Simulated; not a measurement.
KH:
```xyz
2
Lattice="0.0000 2.8492 2.8492 2.8492 0.0000 2.8492 2.8492 2.8492 0.0000" Properties=species:S:1:pos:R:3 pbc="T T T"
K      0.0000     0.0000     0.0000
H      2.8492     2.8492     2.8492
```

Relaxed with PBE. Special points in fractions of this cell's reciprocal vectors: Γ (0.000, 0.000, 0.000); X (0.500, 0.000, 0.500); U (0.625, 0.250, 0.625); K (0.375, 0.375, 0.750); L (0.500, 0.500, 0.500); W (0.500, 0.250, 0.750).

Task: List the band energies nearest the valence-band maximum at these points for PBE in a plane-wave PAW code.

Result: In eV from the valence-band maximum; about four levels below and three above (degenerate sets whole), none deeper than 8.9 eV; points with the same levels are listed once.

| k | below | above |
|---|---|---|
| Γ | -1.89 | 7.68 7.68 7.68 |
| X | -0.41 | 5.36 5.45 9.58 9.58 |
| U | -0.17 | 5.04 5.35 8.18 |
| L | 0.00 | 3.43 7.11 7.11 |
| W | -0.14 | 5.33 5.33 6.98 |

Space group Fm-3m (rock salt). The workflow started from an entry of the Crystallography Open Database (COD). Its standing as an ambient phase is unchecked. The PBE relaxation kept the symmetry of its start; its stability against distortions is not shown here.

Potentials: the later of the program's two PAW sets.
